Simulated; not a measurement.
Problem. Monolayer C2N (holey C2N-type, P6/mmm in the vacuum cell, 18 atoms) is relaxed with DFT-PBE with PAW potentials. What in-plane lattice and thickness result?

Solution. a = 8.321 Å; 0.00 Å between the outermost nuclei.

Band gap: 1.71 eV (direct). Valence-band maximum: at Γ. Conduction-band minimum: at Γ. Ionisation potential (Kohn–Sham): 6.10 eV. Electron affinity (Kohn–Sham): 4.39 eV. Electron effective mass, in the valley at Γ: 0.37 mₑ.

The layer was typed in or built on a layer type; whether it exists free-standing was not checked. It is flat by the symmetry kept. The cell was relaxed with PBE under the symmetry of its start; its stability against distortions is not shown here.

Potentials: the later of the program's two PAW sets.
